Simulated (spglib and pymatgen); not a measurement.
**LaSF in P4/nmm**

Space group P4/nmm, origin choice 1 (No. 129); a = 4.049 Å, b = 4.049 Å, c = 6.963 Å, α = 90.00°, β = 90.00°, γ = 90.00°

| atom | site | symmetry | x | y | z |
|---|---|---|---|---|---|
| La | 2c | 4mm | 0.5000 | 0.0000 | 0.2300 |
| S | 2c | 4mm | 0.0000 | 0.5000 | 0.3487 |
| F | 2a | -4m2 | 0.0000 | 0.0000 | 0.0000 |

All S atoms are moved by 0.15 Å along [001], the rest is kept.

Question: What space group results, and how do the sites split?

Answer: Tetragonal, point group 4mm (order 8, from 16), Pearson symbol tP6. Sites in one of the equivalent settings:

Space group P4mm (No. 99); a = b = 4.049 Å, c = 6.963 Å, α = β = γ = 90.00°

```
atom  site  symmetry       x       y       z
----  ----  --------  ------  ------  ------
La      1a       4mm  0.0000  0.0000  0.7700
La      1b       4mm  0.5000  0.5000  0.2300
S       1b       4mm  0.5000  0.5000  0.6728
S       1a       4mm  0.0000  0.0000  0.3703
F       2c      2mm.  0.0000  0.5000  0.0000
```

Coordinates from mp-5394 of the Materials Project (computed, not measured). Worked out with spglib and pymatgen to 0.01 Å.
